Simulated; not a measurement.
Geometry optimisation: input, command and trajectory.

```yaml
crystal:
  lattice:
    - [0.0, 5.570929732, 5.570929732]
    - [5.570929732, 0.0, 5.570929732]
    - [5.570929732, 5.570929732, 0.0]
  atoms:
    - { symbol: Cs, position: [0.75, 0.75, 0.75] }
    - { symbol: Cs, position: [0.25, 0.25, 0.25] }
    - { symbol: Tl, position: [0.0, 0.0, 0.0] }
    - { symbol: Au, position: [0.5, 0.5, 0.5] }
    - { symbol: Cl, position: [0.7362983733, 0.2637016267, 0.2637016267] }
    - { symbol: Cl, position: [0.2637016267, 0.2637016267, 0.7362983733] }
    - { symbol: Cl, position: [0.2637016267, 0.7362983733, 0.7362983733] }
    - { symbol: Cl, position: [0.2637016267, 0.7362983733, 0.2637016267] }
    - { symbol: Cl, position: [0.7362983733, 0.2637016267, 0.7362983733] }
    - { symbol: Cl, position: [0.7362983733, 0.7362983733, 0.2637016267] }
basis:
  ecutwfc: 420
kpoints:
  mp_grid: { grid: [6, 6, 6] }
hamiltonian:
  xc: pbe
scf:
  occupations: { method: gaussian, width: 0.1 }
output:
  forces: true
  stress: true
  eigenvalues: true
relax:
  adjacent_minimum: "off"
  f_tol: 0.01
  max_steps: 30
```

```bash
dft run input.yaml --threads 2 --pin off --max-ram 5120MiB --backend cpu --events-out ev --progress --plain --runs-dir out
```

Method: DFT PBE, scalar-relativistic, plane waves, PAW.

The volume is held at 1.1 times that of the relaxed cell.

Of 4 frames 4 are shown, positions in Å and forces in eV/Å; the SCF threshold varies from step to step.

```xyz
10
Lattice="0.0000 5.5709 5.5709 5.5709 0.0000 5.5709 5.5709 5.5709 0.0000" Properties=species:S:1:pos:R:3:forces:R:3 pbc="T T T" step=1 free_energy_over_end_meV_per_atom=0.94
Cs    8.3564    8.3564    8.3564    0.0000    0.0000    0.0000
Cs    2.7855    2.7855    2.7855    0.0000    0.0000    0.0000
Tl    0.0000    0.0000    0.0000    0.0000    0.0000    0.0000
Au    5.5709    5.5709    5.5709    0.0000    0.0000    0.0000
Cl    2.9381    5.5709    5.5709    0.0926    0.0000    0.0000
Cl    5.5709    5.5709    2.9381    0.0000    0.0000    0.0926
Cl    8.2037    5.5709    5.5709   -0.0926    0.0000    0.0000
Cl    5.5709    2.9381    5.5709    0.0000    0.0926    0.0000
Cl    5.5709    8.2037    5.5709    0.0000   -0.0926    0.0000
Cl    5.5709    5.5709    8.2037    0.0000    0.0000   -0.0926
10
Lattice="0.0000 5.5709 5.5709 5.5709 0.0000 5.5709 5.5709 5.5709 0.0000" Properties=species:S:1:pos:R:3:forces:R:3 pbc="T T T" step=2 free_energy_over_end_meV_per_atom=0.37
Cs    8.3564    8.3564    8.3564    0.0000    0.0000    0.0000
Cs    2.7855    2.7855    2.7855    0.0000    0.0000    0.0000
Tl    0.0000    0.0000    0.0000    0.0000    0.0000    0.0000
Au    5.5709    5.5709    5.5709    0.0000    0.0000    0.0000
Cl    2.9507    5.5709    5.5709    0.0600    0.0000    0.0000
Cl    5.5709    5.5709    2.9507    0.0000    0.0000    0.0600
Cl    8.1912    5.5709    5.5709   -0.0600    0.0000    0.0000
Cl    5.5709    2.9507    5.5709    0.0000    0.0600    0.0000
Cl    5.5709    8.1912    5.5709    0.0000   -0.0600    0.0000
Cl    5.5709    5.5709    8.1912    0.0000    0.0000   -0.0600
10
Lattice="0.0000 5.5709 5.5709 5.5709 0.0000 5.5709 5.5709 5.5709 0.0000" Properties=species:S:1:pos:R:3:forces:R:3 pbc="T T T" step=3 free_energy_over_end_meV_per_atom=0.01
Cs    8.3564    8.3564    8.3564    0.0000    0.0000    0.0000
Cs    2.7855    2.7855    2.7855    0.0000    0.0000    0.0000
Tl    0.0000    0.0000    0.0000    0.0000    0.0000    0.0000
Au    5.5709    5.5709    5.5709    0.0000    0.0000    0.0000
Cl    2.9741    5.5709    5.5709   -0.0125    0.0000    0.0000
Cl    5.5709    5.5709    2.9741    0.0000    0.0000   -0.0125
Cl    8.1677    5.5709    5.5709    0.0125    0.0000    0.0000
Cl    5.5709    2.9741    5.5709    0.0000   -0.0125    0.0000
Cl    5.5709    8.1677    5.5709    0.0000    0.0125    0.0000
Cl    5.5709    5.5709    8.1677    0.0000    0.0000    0.0125
10
Lattice="0.0000 5.5709 5.5709 5.5709 0.0000 5.5709 5.5709 5.5709 0.0000" Properties=species:S:1:pos:R:3:forces:R:3 pbc="T T T" step=4 free_energy_over_end_meV_per_atom=0.00
Cs    8.3564    8.3564    8.3564    0.0000    0.0000    0.0000
Cs    2.7855    2.7855    2.7855    0.0000    0.0000    0.0000
Tl    0.0000    0.0000    0.0000    0.0000    0.0000    0.0000
Au    5.5709    5.5709    5.5709    0.0000    0.0000    0.0000
Cl    2.9705    5.5709    5.5709   -0.0001    0.0000    0.0000
Cl    5.5709    5.5709    2.9705    0.0000    0.0000   -0.0001
Cl    8.1713    5.5709    5.5709    0.0001    0.0000    0.0000
Cl    5.5709    2.9705    5.5709    0.0000   -0.0001    0.0000
Cl    5.5709    8.1713    5.5709    0.0000    0.0001    0.0000
Cl    5.5709    5.5709    8.1713    0.0000    0.0000    0.0001
```

Time: 110 s on 2 threads of AMD EPYC (Zen 3) (shared host), peak memory 0.82 GiB.

Spin–orbit coupling is left out, which can shift energies with elements as heavy as these.